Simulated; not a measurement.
A: GaAs (space group Pa-3), a = 6.927 Å, b = 6.927 Å, c = 6.927 Å, α = 90.00°, β = 90.00°, γ = 90.00°
B: Sn (sodalite-type framework of four-coordinated atoms, 12 per cubic cell, not bcc; space group Im-3m), a = b = c = 8.0680 Å, α = β = γ = 90.00°
C: ZrIr2 (cubic Laves, MgCu2 type), a = b = c = 7.3465 Å, α = β = γ = 90.00°
D: hypothetical Ir (diamond), a = b = c = 5.5062 Å, α = β = γ = 90.00°

Scan: energy against volume (even scaling of the relaxed cell, symmetry kept). All come from one method, each on a k mesh of its own. All were relaxed with their symmetry unable to fall. At this level the bands of GaAs touch or barely overlap. Ir is run without spin polarisation. Ir was placed on the diamond prototype; in this space group it isn't among the measured cells at hand, so it is a hypothetical phase, unless it forms under other conditions; the measured ambient cells at hand have space group No. 225. Sn was placed on the sites of the sodalite-type framework; in this space group it isn't among the measured cells at hand, so whether it has been observed is unchecked; the measured ambient cells at hand have space group No. 141 or 227. Spin-orbit coupling is left out. This structure of GaAs comes from the Materials Project and wasn't matched to a measured cell, so whether it has been observed is unchecked; the measured ambient cells at hand have space group No. 216. ZrIr2 is run without spin polarisation.

Question: Put the candidates in order of bulk modulus (fitted), highest first, for PBEsol (plane waves to 420 eV, PAW, scalar-relativistic).

Answer: C (270 GPa), D (205 GPa), A (67.0 GPa), B (31.7 GPa)

(A scan under strain: stresses follow from slopes of the energy per volume, elastic moduli from its curvatures.)
